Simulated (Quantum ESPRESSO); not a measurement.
Field gradients of Cs3RbI4 from the PAW reconstruction of the field gradient on a scalar-relativistic PBE ground state (a modified build of Quantum ESPRESSO, JTH datasets). The input of pw.x:

```
&CONTROL
  calculation = 'scf'
  prefix = 'x'
  pseudo_dir = './pseudo'
  outdir = './out'
  tprnfor = .true.
/
&SYSTEM
  ibrav = 0
  nat = 8
  ntyp = 3
  ecutwfc = 40
  ecutrho = 160
  occupations = 'fixed'
  nbnd = 36
/
&ELECTRONS
  conv_thr = 1e-11
/
ATOMIC_SPECIES
Rb 85.468 Rb.GGA_PBE-JTH.UPF
I 126.904 I.GGA_PBE-JTH.UPF
Cs 132.905 Cs.GGA_PBE-JTH.UPF
CELL_PARAMETERS angstrom
    7.709985941000     0.000000000000     0.000000000000
    0.000000000000     7.709985941000     0.000000000000
    0.000000000000     0.000000000000     7.709985941000
ATOMIC_POSITIONS crystal
Rb     0.000000000000     0.000000000000     0.000000000000
I      0.500000000000     0.000000000000     0.000000000000
Cs     0.000000000000     0.500000000000     0.500000000000
I      0.500000000000     0.500000000000     0.500000000000
Cs     0.500000000000     0.000000000000     0.500000000000
I      0.000000000000     0.000000000000     0.500000000000
Cs     0.500000000000     0.500000000000     0.000000000000
I      0.000000000000     0.500000000000     0.000000000000
K_POINTS automatic
3 3 3 0 0 0
```
The cell was made here from a computed Materials Project entry: one of 4 Cs replaced by Rb, cell and atoms relaxed (PBE without dispersion, pw.x of Quantum ESPRESSO, symmetry kept). The parent is CsI in Fm-3m; whether this form has been observed was not checked. The swapped cell is a model, not a known phase. Stability against distortions was not tested.

Vzz is the sum of three terms, each taken along its main axis: the smooth valence density, the ions (nucleus and frozen core) with the augmentation charges of all other spheres, and the all-electron minus smooth density in the atom's own sphere. The split hangs on the datasets.  Cores are frozen. I had no test against all-electron runs. Spin–orbit coupling is left out, a limit on I.

| site | smooth valence density | ions and other spheres | own sphere | Vzz (a.u.) |
|---|---|---|---|---|
| I1 (atoms 2, 6, 8) | -0.008 | 0.011 | ___ | ___ |

Question: What belongs in the gaps?

Answer: 
- I1 (atoms 2, 6, 8), own sphere: 0.340
- I1 (atoms 2, 6, 8), Vzz (a.u.): 0.343
